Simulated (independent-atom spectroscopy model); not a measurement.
**Angle-resolved photoemission from 1.5 nm HfO₂ on Al₂O₃**

Simulated: angle-resolved photoelectron peak ratio of a uniform film on a substrate, with effective attenuation lengths from TPP-2M inelastic mean free paths (nominal band gaps) corrected for elastic scattering by the single-scattering albedo, Dirac-Hartree-Slater cross sections, magic-angle geometry in the dipole approximation. Angles are from the surface normal. Film HfO₂ (8.99 g/cm³) on Al₂O₃ (3.95 g/cm³), photon energy 1486.7 eV, peaks Hf 4d5/2 (film) and Al 2s (substrate).

Attenuation lengths: 1.72 nm for the film peak in the film, 1.82 nm for the substrate peak in the film and 2.81 nm in the substrate.

The ratio is R = R∞·[1 − exp(−d/(L_f cos θ))]/exp(−d/(L_s cos θ)), with L_f and L_s the first two lengths and R∞ = 3.945 the ratio of the bulk signals, which holds the third.

```
emission angle (°)  film/substrate ratio
                 0                  5.24
                10                  5.36
                20                  5.74
                30                  6.50
                40                  7.88
                45                  8.98
                50                  10.6
                55                  13.0
```
